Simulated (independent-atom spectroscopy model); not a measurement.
# X-ray fluorescence of La₅B₄Rh₁₅

Material: La₅B₄Rh₁₅, density 9.741 g/cm³ (from a DFT-relaxed cell). Calculated with the Sherman equation for a thick sample under monochromatic light: primary fluorescence only, ideal detector. Only a fixed set of main lines is modelled (Kα, Kβ; from Sc Lℓ, Lη, Lα, Lβ1-4,6,15, Lγ1-3; from Gd Mα and Mβ, which are rough), and Siegbahn partners within 80 eV are merged at their weighted mean. Lines under 1 keV or 0.3 % are left out.

Input settings:

```yaml
task: "xrf"
elements: ["La", "B", "Rh"]
counts: [5, 4, 15]
density: 9.741   # g/cm^3
photon_energy: 17.479   # keV
incidence_angle: 45   # deg
take_off_angle: 45   # deg
```

Conditions: 17.479 keV photons, incidence 45°, take-off 45° from the surface.

```tsv
energy (keV)	assignment	relative intensity	depth (μm)
2.377	Rh Lℓ	1.6	0.68
2.519	Rh Lη	0.52	0.79
2.696	Rh Lα1,2	56.7	0.92
2.834	Rh Lβ1	22.5	1.0
2.906	Rh Lβ3,4	13.3	1.1
2.923	Rh Lβ6	0.47	1.1
3.001	Rh Lβ2,15	4.9	1.2
3.144	Rh Lγ1	0.90	0.61
3.364	Rh Lγ2,3	1.2	0.56
4.121	La Lℓ	2.9	0.82
4.529	La Lη	1.5	1.0
4.649	La Lα1,2	100.0	1.1
5.042	La Lβ1	71.4	1.3
5.062	La Lβ4	15.8	1.4
5.143	La Lβ3	25.2	1.4
5.212	La Lβ6	1.2	1.5
5.384	La Lβ2,15	23.4	1.6
5.792	La Lγ1	13.3	1.5
6.069	La Lγ2,3	10.4	1.5
```

The depth is the 1/e sampling depth of each line in this geometry.

No peak is listed for B: its lines are not excited, lie outside the range or fall under the cut.
